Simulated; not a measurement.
Here is the system:

Ba₃In₂O₅F₂:
```cif
data_Ba6F4In4O10
_chemical_formula_sum 'Ba6 In4 O10 F4'
_space_group_name_H-M_alt 'I4/mmm'
_space_group_IT_number 139
_space_group_name_Hall '-I 4 2'
_cell_length_a 4.19976
_cell_length_b 4.19976
_cell_length_c 22.73044
_cell_angle_alpha 90.000
_cell_angle_beta 90.000
_cell_angle_gamma 90.000
loop_
_atom_site_label
_atom_site_type_symbol
_atom_site_symmetry_multiplicity
_atom_site_Wyckoff_symbol
_atom_site_fract_x
_atom_site_fract_y
_atom_site_fract_z
_atom_site_occupancy
Ba1 Ba 2 b 0.00000 0.00000 0.50000 1
Ba2 Ba 4 e 0.00000 0.00000 0.32350 1
In1 In 4 e 0.00000 0.00000 0.09181 1
O1 O 8 g 0.00000 0.50000 0.10384 1
O2 O 2 a 0.00000 0.00000 0.00000 1
F1 F 4 e 0.00000 0.00000 0.20400 1
```
(The calculation used a cell of 12 atoms; values per cell refer to that cell.)

This is the r²SCAN-relaxed structure.

**Question.** All from DFT-r²SCAN with PAW potentials, unless another level is named. Estimate the Bader charges.

**Answer.** Ba +1.59 to +1.60, In +1.94, O -1.41 to -1.38, F -0.87 e.

The workflow started from a Materials Project entry (that database holds measured and hypothetical structures alike); the Crystallography Open Database copy checked does not list it. Whether it is the stable phase at ambient conditions was not checked. Symmetry was held in the r²SCAN relaxation; its stability against distortions is not shown here. Spin–orbit coupling is left out wherever it is not named.

Potentials: the later of the program's two PAW sets.
